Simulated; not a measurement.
Values for one crystal, relaxed and computed with plane-wave PAW PBEsol; other levels are named.

Volume per atom: 22.79 Å³
Electronic character: metallic (no gap)
Poisson's ratio: 0.34
Mechanical stability: stable (all eigenvalues of C positive)
Young's modulus: 34.0 GPa
Debye temperature from the elastic constants: 316 K
Bulk modulus (Birch–Murnaghan fit): 35.5 GPa

**Question.** Which of these materials gives this?
A) Mo, P6/mmm (Mo on 1a, Mo on 2d)
B) Mg, P6/mmm (Mg on 1a, Mg on 2d)
C) W, Fd-3m (W on 8a, W on 16d)
D) Ag, P6/mmm (Ag on 2e, Ag on 2d, Ag on 3f)

**Answer.** B, Mg, P6/mmm (Mg on 1a, Mg on 2d)

A made-up cell: these elements were put on the sites of a structure type; the Crystallography Open Database copy checked does not list it. It is not the phase usual at ambient conditions (space group No. 194). The PBEsol relaxation kept the symmetry of its start. At this level the phase is dynamically unstable (imaginary phonons). As this level gives no gap, shear constants depend on the k-mesh and smearing (Fermi–Dirac, 0.1 eV here).

Potentials: the earlier of the program's two PAW sets. The files were generated under PBE; for other functionals the program regenerates the frozen cores, and for LDA and PBEsol the local potential too.
